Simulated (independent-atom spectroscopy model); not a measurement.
Y₂ZnS₄: calculated X-ray and electron spectroscopy data

Density 3.669 g/cm³ (from a DFT-relaxed cell); formula mass 371 g/mol; mass fractions Y 47.9 %, Zn 17.6 %, S 34.5 %.

**X-ray optical constants.** Calculated from Henke scattering factors for independent atoms, n = 1 − δ + iβ; rough below about 100 eV and near edges. The attenuation length counts photoabsorption alone, and no critical angle is given where β exceeds 0.3 δ.

| hν (eV) | δ | β | attenuation length (μm) | critical angle (°) |
| --- | --- | --- | --- | --- |
| 102 | 1.660e-02 | 7.297e-03 | 0.133 | – |
| 126 | 9.743e-03 | 4.978e-03 | 0.157 | – |
| 181 | 3.046e-03 | 8.491e-03 | 0.0642 | – |
| 183.3 | 3.330e-03 | 8.441e-03 | 0.0638 | – |
| 676.8 | 1.273e-03 | 4.216e-04 | 0.346 | – |
| 2984.3 | 7.589e-05 | 1.715e-05 | 1.93 | 0.706 |
| 4510.8 | 3.484e-05 | 3.846e-06 | 5.69 | 0.478 |
| 12000 | 4.854e-06 | 1.663e-07 | 49.4 | 0.179 |
| 22162.9 | 1.437e-06 | 5.179e-08 | 86.0 | 0.0971 |

The total electron density is 1.02 per Å³.

**Photoelectron survey.** Peak areas are calculated for a homogeneous solid (computed cross sections, dipole angular factors, TPP-2M paths, tabulated binding energies of the elements, no chemical shifts). The TPP-2M gap parameter is set to 0, which shortens the paths if the solid is an insulator. Listed are full shells bound by more than 14 eV, with kinetic energy above 150 eV and area above 1 % of the strongest (a doublet is listed only if both partners pass the cuts on binding and kinetic energy, and then whole if its stronger partner passes 1 %); Auger lines and the 2s levels of N, O and F are left out, and shallow levels are bands in real solids.

Conditions: photon energy 1486.7 eV, 54.7° between source and analyser.

| binding energy (eV) | assignment | relative intensity |
| --- | --- | --- |
| 23.1 | Y 4p3/2 | 14.8 |
| 24.4 | Y 4p1/2 | 7.7 |
| 43.8 | Y 4s | 8.0 |
| 88.6 | Zn 3p3/2 | 22.3 |
| 91.4 | Zn 3p1/2 | 11.6 |
| 139.8 | Zn 3s | 12.2 |
| 155.8 | Y 3d5/2 | 80.5 |
| 157.7 | Y 3d3/2 | 55.4 |
| 162.5 | S 2p3/2 | 50.3 |
| 163.6 | S 2p1/2 | 25.7 |
| 230.9 | S 2s | 63.4 |
| 298.8 | Y 3p3/2 | 100.0 |
| 310.6 | Y 3p1/2 | 51.0 |
| 392.0 | Y 3s | 39.6 |
| 1021.8 | Zn 2p3/2 | 98.9 |
| 1044.9 | Zn 2p1/2 | 49.3 |
| 1196.2 | Zn 2s | 22.5 |

**Photon attenuation.** Computed as the mass-weighted sum of elemental attenuation coefficients from the Elam tables.

```csv
hν (keV),μ/ρ (cm²/g),half-value layer (mm),photo (%),coherent (%),incoherent (%)
2.43,1667,0.00113,99.8,0.2,0.0
8.048,101.6,0.0186,98.1,1.9,0.1
50,3.470,0.544,91.6,4.6,3.8
79.1,1.035,1.83,80.3,7.0,12.7
122.1,0.3859,4.90,59.2,8.7,32.2
140,0.2985,6.33,50.8,8.7,40.4
140.5,0.2967,6.37,50.6,8.7,40.7
200,0.1763,10.7,29.8,7.6,62.6
300,0.1195,15.8,13.5,5.1,81.3
661.7,0.07449,25.4,2.7,1.8,95.5
```

**X-ray fluorescence.** Calculated with the Sherman equation for a thick sample under monochromatic light: primary fluorescence only, ideal detector. Only a fixed set of main lines is modelled (Kα, Kβ; from Sc Lℓ, Lη, Lα, Lβ1-4,6,15, Lγ1-3; from Gd Mα and Mβ, which are rough), and Siegbahn partners within 80 eV are merged at their weighted mean. Lines under 1 keV or 0.3 % are left out.

Conditions: 40 keV photons, incidence 60°, take-off 40° from the surface.

```
energy (keV)  assignment  relative intensity  depth (μm)
       8.631    Zn Kα1,2                 5.3          20
       9.572    Zn Kβ1,3                0.94          26
      14.933     Y Kα1,2               100.0          49
      16.734     Y Kβ1,3                21.0          64
      17.013       Y Kβ2                 3.0          66
```

The depth is the 1/e sampling depth of each line in this geometry.
